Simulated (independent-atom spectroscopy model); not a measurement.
## Ion backscattering of Li₄Fe₃Ni₂O₁₀

Material: Li₄Fe₃Ni₂O₁₀, density 4.359 g/cm³ (from a DFT-relaxed cell). Simulated ion backscattering from a thin film (Rutherford cross sections with L'Ecuyer screening, mean atomic weights, no energy loss or resonances); ideal resolution, and atoms about as light as the ion give no peak.

Conditions: 1 MeV ⁴He ions, scattering angle 170°.

```tsv
energy (keV)	assignment	relative intensity	kinematic factor	cross section (b/sr)
73	Li	0.81	0.0733	0.0213
362	O	28.2	0.3625	0.296
752	Fe	100.0	0.7520	3.49
763	Ni	77.3	0.7625	4.05
```

Question: How do the shares of the listed intensity compare with the atomic fractions?

Answer: Fe: 48.5 % of the intensity, 15.8 % of the atoms; Ni: 37.5 % of the intensity, 10.5 % of the atoms; O: 13.7 % of the intensity, 52.6 % of the atoms; Li: 0.4 % of the intensity, 21.1 % of the atoms. The Rutherford cross section grows roughly as Z².
